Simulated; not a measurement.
A starting guess for SiNi:

```
CELL_PARAMETERS angstrom
     -1.52065     1.52065     5.14818
      1.52065    -1.52065     5.14818
      1.52065     1.52065    -5.14818
ATOMIC_POSITIONS crystal
  Ni 0.50000 0.50000 0.00000
  Ni 0.25000 0.75000 0.50000
  Si 0.91600 0.91600 0.00000
  Si 0.66600 0.16600 0.50000
```
Starting moments (μB, in the order of the atoms Ni Ni Si Si): 2.0 2.0 0.0 0.0.

Q: What pressure and largest force component does plane-wave PAW PBE find here?

A: 11.0 GPa and 0.22 eV/Å.

Q: Cell and atoms are relaxed under the start's symmetry. What changes?

A: The volume grows by 3.5 % and the energy changes by -94 meV/atom; space group I4_1md. Structure at the end of this first relaxation, on a coarse k-mesh:
```
CELL_PARAMETERS angstrom
     -1.34120     1.34120     6.84897
      1.34120    -1.34120     6.84897
      1.34120     1.34120    -6.84897
ATOMIC_POSITIONS crystal
  Ni 0.51042 0.51042 0.00000
  Ni 0.26042 0.76042 0.50000
  Si 0.90558 0.90558 0.00000
  Si 0.65558 0.15558 0.50000
```

A made-up cell: these elements were put on the sites of a structure type; neither database checked (COD, Materials Project) lists it. It is not the phase usual at ambient conditions (space group No. 62). The cell was relaxed with PBE under the symmetry of its start; whether a distortion lowers the energy is not shown. The workflow began spin-polarised and lost its moments.

Potentials: the later of the program's two PAW sets.
